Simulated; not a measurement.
B₂O₃ in space group P3_121 (No. 152; B on 6c, O on 6c, O on 3a), PBEsol (plane waves, PAW). The conduction-band minimum lies on the Γ–A line, 94 % of the way from Γ, with 2 equivalent valleys. Second derivatives d²E/dk² of the lowest band at one valley (eV·Å²), along Cartesian directions:

```
direction  d²E/dk²
---------  -------
[100]        4.864
[010]        4.861
[001]        4.845
[110]        4.862
[101]        4.873
[011]        4.869
```

**Question.** Find the principal effective masses, the density-of-states mass and the conductivity mass.

**Answer.** Off-diagonal terms follow from H_xy = H[110] − (H_xx + H_yy)/2, and m*/mₑ = 7.620 eV·Å² over each eigenvalue: 1.6, 1.6, 1.6. One valley's DOS mass (m₁m₂m₃)^(1/3) = 1.6, conductivity mass 3/(Σ 1/mᵢ) = 1.6 mₑ.

**Question.** What effective density of states Nc follows at 300 K for parabolic valleys?

**Answer.** Nc = 2.509e19 × 2 × (1.6)^(3/2) ≈ 1.0e20 cm⁻³.

**Question.** With the computed static dielectric constant 5.49 (mean of the diagonal), estimate a hydrogenic donor's binding energy and radius.

**Answer.** E = 13.606 eV × 1.6/5.49² ≈ 720 meV; a = 0.529 Å × ε/m* ≈ 1.8 Å. Semilocal masses tend to be too small when the gap is underestimated.

The workflow started from a Materials Project entry (that database holds measured and hypothetical structures alike); the Crystallography Open Database files this formula in space group No. 152, but the cells were not matched. Whether it is the stable phase at ambient conditions was not checked. Symmetry was held in the PBEsol relaxation; its stability against distortions is not shown here.

Potentials: the later of the program's two PAW sets.
